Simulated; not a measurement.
## A decomposition energy, worked out: BaHPb

Method: DFT PBE, scalar-relativistic, plane waves, PAW. All cells share a 420 eV cutoff and Γ-centred k meshes spaced at most about 0.3 Å⁻¹ (about 0.25 or finer for metals, 2π included). No spin polarisation.

Formation energies are uncorrected and refer to the elements' standard structures at the same level (H₂ as a molecule).

These are static total energies at zero pressure. Spin–orbit coupling, which can matter for Pb, is left out. With hydrogen, zero-point motion can shift formation energies by some tens of meV/atom.

A trial structure of BaHPb (reached from: SmSiPd type (P-6m2); relaxed: space group P-6m2 (No. 187), a = 4.360 Å, c = 5.282 Å) has a formation energy of -0.008 eV/atom. At its composition the lowest mixture among the elements and 5 reference phases computed alike (others may be missing) consists of these:

| phase | source | ΔE_f (eV/atom) |
| --- | --- | --- |
| BaH2 (Pnma) | Materials Project | -0.511 |
| BaPb3 (R-3m) | Materials Project | -0.385 |
| Ba3Pb5 (Cmcm) | Materials Project | -0.521 |

Problem. Write the balanced decomposition and find its energy per atom, per formula unit and per mole of formula units.

Solution. Balancing Ba, H and Pb gives 8 BaHPb → 4 BaH2 + BaPb3 + Ba3Pb5. The left side holds 24 atoms, and the products take 12/24 (BaH2), 4/24 (BaPb3) and 8/24 (Ba3Pb5) of them. The mixture therefore lies at 12/24 × (-0.511) + 4/24 × (-0.385) + 8/24 × (-0.521) = -0.493 eV/atom. The reaction energy is -0.493 − (-0.008) = -0.485 eV/atom. Times 3 atoms that is -1.455 eV per BaHPb, and times 96.485 it is -140 kJ per mole of BaHPb. Decomposition is downhill, so the trial structure is unstable against this mixture.
